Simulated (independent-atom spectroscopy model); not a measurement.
## Microprobe k-ratios of CeTe

Material: CeTe, density 6.958 g/cm³ (from a cell in the Crystallography Open Database). k-ratios are calculated against notional pure-element standards by Monte Carlo with 8000 tracks; absorption is included, secondary fluorescence is not, and H to Be give no line.

Beam 25 keV at normal incidence, take-off angle 40°.

| line | mass share (%) | k-ratio | k / mass fraction | escaping fraction | mean depth (nm) |
| --- | --- | --- | --- | --- | --- |
| Ce Lα | 52.3 | 0.459 | 0.88 | 0.74 | 540 |
| Te Lα | 47.7 | 0.454 | 0.95 | 0.76 | 570 |

Run: 1.1 s of CPU time on 1 thread of Intel(R) Xeon(R) Processor @ 2.60GHz (shared host), peak memory 0.87 GiB. The time includes the standards where they had not yet been cached.
